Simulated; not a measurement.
KNbO₃ (cubic perovskite, Pm-3m) at seven volumes, DFT-PBE with PAW potentials, scaled uniformly. One row is withheld.

| V (Å³/atom) | P (GPa) |
|---|---|
| 11.881 | 20.46 |
| 12.273 | 12.48 |
| 12.664 | ? |
| 13.056 | -0.01 |
| 13.448 | -4.87 |
| 13.839 | -8.98 |
| 14.231 | -12.46 |

Problem. Fit the shown pressures and predict the withheld one.

Solution. P = (3/2)B₀(x^(7/2) − x^(5/2))[1 + (3/4)(B′ − 4)(x − 1)] with x = (V₀/V)^(2/3). Least squares on the six rows gives V₀ = 13.055 Å³/atom, B₀ = 175 GPa, B′ = 4.50. At V = 12.664, x = 1.0205 and P = 5.70 GPa. The run itself gave 5.72 GPa.

This is a known high-temperature phase of the composition, computed here at zero pressure and temperature. The cell was relaxed with PBE under the symmetry of its start. At this level the phase is dynamically unstable (imaginary phonons). The run is not spin-polarised.

Potentials: the later of the program's two PAW sets.
